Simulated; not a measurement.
## The Cs–Ga system

Theory: DFT PBE, scalar-relativistic, plane waves, PAW. Settings: cutoff 420 eV, Γ-centred meshes spaced at most about 0.3 Å⁻¹, and about 0.25 Å⁻¹ or finer for metals (2π included), Gaussian smearing. No spin polarisation.

Energies over the elements count from the elements' standard structures at the same level, with no fitted energy shifts.

Temperature and zero-point effects are left out. The k mesh leaves some 4 meV/atom of noise in the energy of each metallic cell.

Database cells and invented structures were relaxed alike (other known phases may be missing); the table has the lowest at each composition. Materials Project cells can be hypothetical. The lowest database cells of Cs (-0.003) and Ga (-0.001) lie slightly below the reference, and the hull starts from those values.

```
  phase  lowest structure                   reached from  V (Å³/atom)  ΔE_f (eV/atom)  above hull (eV/atom)  gap on mesh (eV)
  Cs6Ga   Im-3m (No. 229)               SF6 type (Im-3m)        120.1           0.137                 0.178              0.00
  Cs3Ga    R-3c (No. 167)          anti-AlF3 type (R-3c)         83.6           0.151                 0.222              0.00
  Cs2Ga  I4/mmm (No. 139)            Ti2Pd type (I4/mmm)         61.5           0.199                 0.293              0.00
   CsGa  P4/nmm (No. 129)  ordered superstructure of bcc         44.4           0.131                 0.271              0.00
Cs8Ga11    R-3c (No. 167)       a Materials Project cell         40.6          -0.162                 0.000              0.00
  CsGa2  I4/mmm (No. 139)             LaI2 type (I4/mmm)         32.2           0.066                 0.230              0.00
  CsGa3   I-4m2 (No. 119)     a cell as deposited in COD         27.2          -0.166                 0.000              0.02
  CsGa7    R-3m (No. 166)     a cell as deposited in COD         24.2          -0.121                 0.000              0.00
```

On the hull of the phases computed: Cs8Ga11, CsGa3, CsGa7. The deepest is CsGa3 at -0.166 eV/atom.

Cs6Ga in this cell would release 178 meV/atom by parting into 75.3 % Cs + 24.7 % Cs8Ga11 (shares of atoms). Cs3Ga in this cell would release 222 meV/atom by parting into 56.8 % Cs + 43.2 % Cs8Ga11 (shares of atoms). CsGa2 in this cell would release 230 meV/atom by parting into 48.7 % Cs8Ga11 + 51.3 % CsGa3 (shares of atoms). Some structure types and database cells were kept out of the candidates from the start, so a known form may be missing.
